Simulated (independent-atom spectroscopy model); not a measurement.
Calculated for a thin film: kinematic factor at the mean atomic weight, Rutherford cross section in the laboratory frame with L'Ecuyer screening, area = atoms × cross section. Energy loss, isotope splitting and nuclear resonances are left out, resolution is ideal, and atoms about as light as the ion give no peak. Conditions: 1 MeV ⁴He ions, scattering angle 150°.

Problem. Which composition gives this spectrum?

```tsv
energy (keV)	relative intensity
385	10.4
762	43.3
843	100.0
```

In this model the signal per atom, relative to the largest, is 0.0402 for the peak at 385, 0.433 for the peak at 762, 1.00 for the peak at 843.

A. Sr₂MnO₄
B. Sr₃Mn₂O₇
C. SrMn₇O₁₂
D. Sr₅Mn₅O₁₃

Solution. D. Assignments: 385 O, 762 Mn, 843 Sr. Intensity over signal per atom gives O 10.4/0.0402 ≈ 260, Mn 43.3/0.433 ≈ 100, Sr 100.0/1.00 ≈ 100, in the ratio 13 : 5 : 5.
